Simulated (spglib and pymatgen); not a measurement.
# KMgF3 in Pm-3m

```cif
data_F3KMg
_chemical_formula_sum 'K1 Mg1 F3'
_space_group_name_H-M_alt 'Pm-3m'
_space_group_IT_number 221
_space_group_name_Hall '-P 4 2 3'
_cell_length_a 3.97847
_cell_length_b 3.97847
_cell_length_c 3.97847
_cell_angle_alpha 90.000
_cell_angle_beta 90.000
_cell_angle_gamma 90.000
loop_
_atom_site_label
_atom_site_type_symbol
_atom_site_symmetry_multiplicity
_atom_site_Wyckoff_symbol
_atom_site_fract_x
_atom_site_fract_y
_atom_site_fract_z
_atom_site_occupancy
K1 K 1 b 0.50000 0.50000 0.50000 1
Mg1 Mg 1 a 0.00000 0.00000 0.00000 1
F1 F 3 d 0.00000 0.00000 0.50000 1
```

**Question.** How many optical modes are there at Γ, of which symmetry, and which show in IR and Raman spectra?

**Answer.** Point group m-3m, 5 atoms in the primitive cell, 15 modes. Γ = 4T1u + T2u. Acoustic: T1u. IR active: 3T1u. Raman active: none. Silent: T2u. (Labels as in phonopy's character tables, standard setting.)

The structure is the DFT-relaxed one (GGA, GGA+U or r2SCAN) of Materials Project entry mp-3448. Worked out with spglib and pymatgen to 0.01 Å.
